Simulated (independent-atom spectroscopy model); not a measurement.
PrFe₂Ge₂: photoelectron survey

Material: PrFe₂Ge₂, density 7.623 g/cm³ (from a cell in the Crystallography Open Database). Simulated without chemical shifts from Dirac-Slater cross sections, dipole angular factors and TPP-2M paths; analyser transmission is flat. The TPP-2M gap parameter is set to 0, which shortens the paths if the solid is an insulator. Listed are full shells bound by more than 14 eV, with kinetic energy above 150 eV and area above 1 % of the strongest (a doublet is listed only if both partners pass the cuts on binding and kinetic energy, and then whole if its stronger partner passes 1 %); Auger lines and the 2s levels of N, O and F are left out, and shallow levels are bands in real solids.

Input settings:

```yaml
task: "xps"
elements: ["Pr", "Fe", "Ge"]
counts: [1, 2, 2]
density: 7.623   # g/cm^3
photon_energy: 1253.6   # eV
source_analyser_angle: 60   # deg
valence_electrons: 33
tpp_gap_parameter: 0.0   # eV
```

Conditions: photon energy 1253.6 eV, 60° between source and analyser.

| binding energy (eV) | assignment | relative intensity |
| --- | --- | --- |
| 22.3 | Pr 5p | 4.9 |
| 29.2 | Ge 3d5/2 | 15.3 |
| 29.8 | Ge 3d3/2 | 10.5 |
| 37.4 | Pr 5s | 1.7 |
| 52.7 | Fe 3p | 26.4 |
| 91.3 | Fe 3s | 10.8 |
| 115.1 | Pr 4d | 54.7 |
| 120.8 | Ge 3p3/2 | 35.2 |
| 124.9 | Ge 3p1/2 | 18.1 |
| 180.1 | Ge 3s | 16.5 |
| 217.6 | Pr 4p3/2 | 19.9 |
| 236.3 | Pr 4p1/2 | 9.2 |
| 304.5 | Pr 4s | 7.7 |
| 706.8 | Fe 2p3/2 | 97.1 |
| 719.9 | Fe 2p1/2 | 49.2 |
| 844.6 | Fe 2s | 30.3 |
| 928.8 | Pr 3d5/2 | 100.0 |
| 948.3 | Pr 3d3/2 | 65.6 |

Question: How do the shares of the listed intensity compare with the atomic fractions?

Answer: Pr: 46.0 % of the intensity, 20.0 % of the atoms; Fe: 37.3 % of the intensity, 40.0 % of the atoms; Ge: 16.7 % of the intensity, 40.0 % of the atoms. Subshell cross sections and mean free paths differ from peak to peak.
